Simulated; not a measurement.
Unnamed-code input:

Unnamed-code input:
```yaml
crystal:
  lattice:
    - [0.0, 2.2580234491, 2.2580234491]
    - [2.2580234491, 0.0, 2.2580234491]
    - [2.2580234491, 2.2580234491, 0.0]
  atoms:
    - { symbol: N, position: [0.75, 0.75, 0.75], spin: 0.3 }
    - { symbol: V, position: [0.0, 0.0, 0.0], spin: -2.26 }
kpoints:
  mp_grid: { grid: [8, 8, 8] }
hamiltonian:
  xc: hse06
  pseudopotentials: { kind: paw }
magnetization: { spin_polarized: true }
scf:
  occupations: { method: gaussian, width: 0.02 }
relax:
  f_tol: 0.01
  max_steps: 60
  cell: { stress_tol: 0.06 }
output: { eigenvalues: true, populations: true }
```

Output (shortened):

```
Relaxation: its limit of steps is 60 (relax.max_steps)
Pseudopotentials: kind: paw
Pseudopotential: N, paw, valence charge 5
Pseudopotential: V, paw, valence charge 13
Functional definition: HSE06
Crystal: 2 atoms, lattice volume = 23.026 Å³
Basis set: ecut = 420 eV, 459 PW (Γ), exchange–correlation on 48×48×48 points (8 copies of the dense FFT grid, shifted against one another)
Bands: 15, of which v1, the nominal top of the filled ones, is band 9 counted from 1 (8 counted from 0)
Symmetry: 24 space group operations
Space group: F-43m (ITA 216), of the structure as read, at distance tolerance 2.8e-5 Å
k-points: 29 of 512 (time reversal used)
PAW frozen core: N, regenerated for the run's functional, and the local potential with it
PAW frozen core: V, regenerated for the run's functional, and the local potential with it
Initial density: superposition of atomic densities (chi_scale 0.1, normalization cell, long waves kept (reshape's long-wave potential 0.00 eV rms))
Starting moments: Σ|m| = 2.56 μB on 2 of 2 sites
Initial wavefunctions: pseudopotential atomic-orbital guess
Eigensolver: davidson
Functional: x = pbe(κ = 0.804, μ = 0.2195149727645171), c = pbe(β = 0.06672455060314922), warm-up for x = pbe(κ = 0.804, μ = 0.2195149727645171) + 0.25 (exact − pbe) at short range (hse, ω = 0.20786987370883472 Å⁻¹), c = pbe(β = 0.06672455060314922); HSE06 as …
Mixer restart at iter 9: flushing history
spin-set hold released at iteration 9 (site moments contracting)
SCF 1 converged in 20 iterations: F = -3298.067684 eV  dr2 = 1.06e-12
Crystal: 2 atoms, lattice volume = 23.026 Å³
Initial density: handed on by an earlier stage of this run
Starting moments: Σ|m| = 2.56 μB on 2 of 2 sites; this step starts from the density that it was given
Initial wavefunctions: those handed on with the density
Functional: x = pbe(κ = 0.804, μ = 0.2195149727645171) + 0.25 (exact − pbe) at short range (hse, ω = 0.20786987370883472 Å⁻¹), c = pbe(β = 0.06672455060314922); HSE06 as pw.x's `hse` composes it (authors' and Libxc's form: `xc: wpbeh`)
Exchange kernel: α = 0.2500, screened, ω = 0.2079 Å⁻¹, Wigner–Seitz truncation, v(0) = 1046.8187 eV·Å³, q-mesh 8×8×8, nearest image of the exchange supercell L …
Frozen-core exchange: fock
Mixer restart at iter 1: flushing history
SCF 2 converged in 18 iterations: F = -3296.783735 eV  dr2 = 2.13e-12
hybrid outer 1: dexx = +6.286e-1 eV, tail = 1.93e-1 eV
Crystal: 2 atoms, lattice volume = 23.026 Å³
Exchange kernel: α = 0.2500, screened, ω = 0.2079 Å⁻¹, Wigner–Seitz truncation, v(0) = 1046.8187 eV·Å³, q-mesh 8×8×8, nearest image of the exchange supercell L …
Frozen-core exchange: fock
SCF 3 converged in 11 iterations: F = -3296.913136 eV  dr2 = 5.13e-15
  Residual-converged pass: ⟨swp⟩=3.2  Hψ=1929  notcnv=0  max |occ|·‖R‖ = 9.8e-9 eV (tolerance 1.0e-8 eV)  dr2=2.68e-14  dr2_m=8.97e-15  dr2_onsite=7.23e-15  max |Δocc| = 0.0
hybrid outer 2: dexx = +8.246e-3 eV, tail = 8.71e-3 eV, magnetization grown 1.0335 times (not accepted), Δε = 6.11e-1 eV (about 4.29e-1 eV left of the loop's levels)
Crystal: 2 atoms, lattice volume = 23.026 Å³
Exchange kernel: α = 0.2500, screened, ω = 0.2079 Å⁻¹, Wigner–Seitz truncation, v(0) = 1046.8187 eV·Å³, q-mesh 8×8×8, nearest image of the exchange supercell L …
Frozen-core exchange: fock
SCF 4 converged in 8 iterations: F = -3296.924419 eV  dr2 = 2.55e-13
  Residual-converged pass: ⟨swp⟩=3.8  Hψ=1997  notcnv=0  max |occ|·‖R‖ = 9.6e-9 eV (tolerance 1.0e-8 eV)  dr2=5.12e-13  dr2_m=1.88e-13  dr2_onsite=2.32e-13  max |Δocc| = 9.7e-19
hybrid outer 3: dexx = +1.195e-3 eV, tail = 1.33e-3 eV, magnetization grown 1.0089 times (not accepted), Δε = 1.61e-1 eV (about 1.26e-1 eV left of the loop's levels), ΔF = 1.48e-16 eV/Å (tail 8.80e-16)
Crystal: 2 atoms, lattice volume = 23.026 Å³
Exchange kernel: α = 0.2500, screened, ω = 0.2079 Å⁻¹, Wigner–Seitz truncation, v(0) = 1046.8187 eV·Å³, q-mesh 8×8×8, nearest image of the exchange supercell L …
Frozen-core exchange: fock
SCF 5 stopped early in 3 iterations: F = -3296.926384 eV  dr2 = 3.01e-5
hybrid outer 4: dexx = +4.159e-4 eV, tail = 6.53e-4 eV, Δε = 7.40e-2 eV (about 3.79e-2 eV left of the loop's levels)
Crystal: 2 atoms, lattice volume = 23.026 Å³
Exchange kernel: α = 0.2500, screened, ω = 0.2079 Å⁻¹, Wigner–Seitz truncation, v(0) = 1046.8187 eV·Å³, q-mesh 8×8×8, nearest image of the exchange supercell L …
Frozen-core exchange: fock
Mixer restart at iter 6: flushing history
SCF 6 stopped early in 10 iterations: F = -3296.926464 eV  dr2 = 2.89e-9
hybrid outer 5: dexx = +3.315e-5 eV, tail = 2.20e-6 eV, Δε = 1.57e-2 eV (about 4.62e-3 eV left of the loop's levels)
Crystal: 2 atoms, lattice volume = 23.026 Å³
Exchange kernel: α = 0.2500, screened, ω = 0.2079 Å⁻¹, Wigner–Seitz truncation, v(0) = 1046.8187 eV·Å³, q-mesh 8×8×8, nearest image of the exchange supercell L …
Frozen-core exchange: fock
SCF 7 converged in 5 iterations: F = -3296.926465 eV  dr2 = 4.80e-12
  Residual-converged pass: ⟨swp⟩=3.5  Hψ=1961  notcnv=0  max |occ|·‖R‖ = 1.0e-8 eV (tolerance 1.0e-8 eV)  dr2=4.91e-12  dr2_m=5.20e-12  dr2_onsite=1.59e-12  max |Δocc| = 1.2e-15
hybrid outer 6: dexx = +3.156e-9 eV, tail = 1.29e-10 eV, magnetization grown 1.0030 times (not accepted), Δε = 1.55e-4 eV (about 1.09e-5 eV left of the loop's levels)
Crystal: 2 atoms, lattice volume = 23.026 Å³
Exchange kernel: α = 0.2500, screened, ω = 0.2079 Å⁻¹, Wigner–Seitz truncation, v(0) = 1046.8187 eV·Å³, q-mesh 8×8×8, nearest image of the exchange supercell L …
Frozen-core exchange: fock
SCF 8 converged in 2 iterations: F = -3296.926465 eV  dr2 = 1.01e-11
  Residual-converged pass: ⟨swp⟩=3.1  Hψ=1758  notcnv=0  max |occ|·‖R‖ = 9.9e-9 eV (tolerance 1.0e-8 eV)  dr2=1.01e-11  dr2_m=1.40e-11  dr2_onsite=7.31e-12  max |Δocc| = 0.0e0
hybrid outer 7: dexx = +2.546e-11 eV, tail = 6.28e-11 eV, Δε = 1.49e-5 eV (about 1.57e-5 eV left of the loop's levels), ΔF = 1.11e-16 eV/Å (tail 3.44e-17)
Stability not checked (fock_operator)
relax step   1: F+E_penalty+E_count = -3296.92646483 eV  Δ(F+E_penalty+E_count) = +0.000e0 eV  max|allowed force component| = 3.608e-16 eV/Å  Δτ_max = 0.0000 Å  P = -0.035 GPa  Ω = 23.026 Å³  (77 SCF iters, accepted)
Crystal: 2 atoms, lattice volume = 23.026 Å³
Exchange kernel: α = 0.2500, screened, ω = 0.2079 Å⁻¹, Wigner–Seitz truncation, v(0) = 1046.8187 eV·Å³, q-mesh 8×8×8, nearest image of the exchange supercell L …
Frozen-core exchange: fock
SCF 9 converged in 2 iterations: F = -3296.926465 eV  dr2 = 4.41e-12
hybrid outer 1: dexx = +6.722e-12 eV, tail = 5.65e-11 eV
Crystal: 2 atoms, lattice volume = 23.026 Å³
Exchange kernel: α = 0.2500, screened, ω = 0.2079 Å⁻¹, Wigner–Seitz truncation, v(0) = 1046.8187 eV·Å³, q-mesh 8×8×8, nearest image of the exchange supercell L …
Frozen-core exchange: fock
SCF 10 converged in 2 iterations: F = -3296.926465 eV  dr2 = 2.04e-12
  Residual-converged pass: ⟨swp⟩=3.0  Hψ=1611  notcnv=0  max |occ|·‖R‖ = 9.9e-9 eV (tolerance 1.0e-8 eV)  dr2=2.04e-12  dr2_m=1.11e-11  dr2_onsite=5.43e-12  max |Δocc| = 0.0e0
hybrid outer 2: dexx = +5.826e-13 eV, tail = 3.70e-11 eV, Δε = 1.81e-6 eV (about 7.24e-6 eV left of the loop's levels)
Stability not checked (fock_operator)
relax step   2: F+E_penalty+E_count = -3296.92646483 eV  Δ(F+E_penalty+E_count) = -2.046e-11 eV  max|allowed force component| = 4.071e-16 eV/Å  Δτ_max = 0.0000 Å  P = -0.035 GPa  Ω = 23.026 Å³  stress off target by 3.45e-2 GPa  SCF on the basis re-selected at …
the relaxation's final electronic state is not compared with the one that a single-point calculation of its input finds at the relaxed geometry …
hybrid SCF converged: 2 outer / 4 inner (+0 warm-up), last move |dexx| = 5.83e-13 eV, tail = 3.70e-11 eV
Magnetization: -2.0000 μB (8.0000 up, 10.0000 down)
Absolute magnetization: 2.4253 μB (∫|ρ↑−ρ↓|, with the PAW one-centre terms)
Spin contamination: 0.0546 ħ² per cell (⟨S²⟩ above its minimum at these occupations)
Per-site moments (μB) at R_I (Å): [(0.19949060893053652, 0.8066460885703927), (-1.5613775734118738, 0.8066460885703927)]
Free energy (F): -3296.926465 eV
Frozen-core exchange: fock
Harris-Foulkes:  -3296.926465 eV  (|F-HF|=5.00e-12)
Internal energy: -3296.926465 eV  (E = F + TS)
E sigma→0 (E₀):  -3296.926465 eV
Fermi energy:    12.361809 eV
--- Per-component energies (eV) ---
  E_band       = -224.257546
  E_kinetic    = 467.575762
  E_local      = -1305.902110  (includes V_loc(G=0)·N_el)
  E_nonlocal   = 0.234565
  E_hartree    = 556.615240
  E_xc         = -152.514374
  E_vxc        = -191.769841  (∫ρ·V_xc dr)
  E_exx        = -61.050426  (= α·E_x^exact, valence–valence)
  E_paw        = -1217.427387  (= ΣΔE_a)
  E_vpaw       = -185.525923  (= ΣTr[D̂ρ^β])
  E_aug_tail   = 0.000391  (compensation charges beyond the density's cutoff)
  E_ewald      = -1584.255307
  E_core_change = -0.202819  (= ΣΔE_core)
  E_smearing   =  0.000000  (= −TS)
  E_closure    =  0.000000  (closes the sum)
  Σ components = -3296.926465   (vs F -3296.926465, Δ=0.00e0)
--- Forces (eV/Å), atoms counted from 1 ---
  atom   1  N      0.00000000     0.00000000     0.00000000
  atom   2  V      0.00000000     0.00000000     0.00000000
  max |Σ_I F_I| component: 2.22e-16 eV/Å
--- Stress (GPa, compression-positive) ---
       -0.034544       0.000000       0.000000
        0.000000      -0.034544       0.000000
        0.000000       0.000000      -0.034544
  P = ⅓ Tr σ = -0.0345 GPa (-0.345 kbar)
  The stress holds the Pulay correction. Without it, at fixed plane waves, as pw.x and ABINIT print it: P = -0.4423 GPa
  The stress includes no estimate of the error left by incomplete SCF convergence: none is made under a hybrid functional.
--- Band table (eV; the first three rows and the last of 58) ---
  k-point 0 ↑: bands = ["-54.9314", "-26.9916", "-26.9916", "-26.9916", "-5.3003", "7.3334", "7.3334", "7.3334", "16.0306", "16.3449", "16.3449", "19.9584", "19.9584", "19.9584", "29.2676"]
  k-point 1 ↑: bands = ["-54.9272", "-27.0331", "-26.9975", "-26.9975", "-5.1246", "7.0289", "7.4279", "7.4279", "16.1972", "16.1972", "16.7041", "19.5847", "19.9492", "19.9492", "27.3786"]
  k-point 2 ↑: bands = ["-54.9172", "-27.1324", "-27.0118", "-27.0118", "-4.6981", "6.5059", "7.6408", "7.6408", "16.0610", "16.0610", "17.3211", "19.6058", "19.6551", "19.6551", "24.8879"]
  k-point 28 ↓: bands = ["-57.2880", "-29.7908", "-29.7503", "-29.6984", "-3.4014", "5.8229", "7.5350", "8.7417", "10.9833", "12.2950", "12.4286", "15.5689", "15.9442", "23.0463", "24.9359"]
  band table: 15 of 15 bands, residual norms ≤ 1.0e-3 eV
--- Relaxed structure (1 steps of the walk, 1 accepted, 1 SCFs on fresh bases) ---
  F+E_penalty+E_count = -3296.92646483 eV   max|allowed force component| = 4.071e-16 eV/Å   (the final SCF, on the basis selected at the relaxed cell)
to start a new deck from the relaxed geometry:
  cell:  # Å, volume = 23.0258 Å³
    - [0.0, 2.2580234491, 2.2580234491]
    - [2.2580234491, 0.0, 2.2580234491]
    - [2.2580234491, 2.2580234491, 0.0]
  atoms:
    - { symbol: N, position: [0.75, 0.75, 0.75] }
    - { symbol: V, position: [0.0, 0.0, 0.0] }
--- Löwdin populations: 2 sites ---
  site symbol       q [e]    m [muB]
     0      N      5.9129     0.3006
     1      V     11.9970    -2.2644
  spilling = 0.005006 (of n_electrons = 18.000000)
```

Cost: about 4 core-minutes (a rough figure) on shared cores.

A made-up cell: these elements were put on the sites of a structure type; the Crystallography Open Database copy checked does not list it. It is not the phase usual at ambient conditions (space group No. 225). The HSE06 relaxation kept the symmetry of its start; its stability against distortions is not shown here. The runs shown start from the moments given; the last run of the workflow is ferromagnetic, the only order run, not a proven ground state. The cell computed holds one magnetic atom, so no antiferromagnetic order was within reach.

Potentials: the later of the program's two PAW sets.

The unnamed code is a plane-wave DFT program.
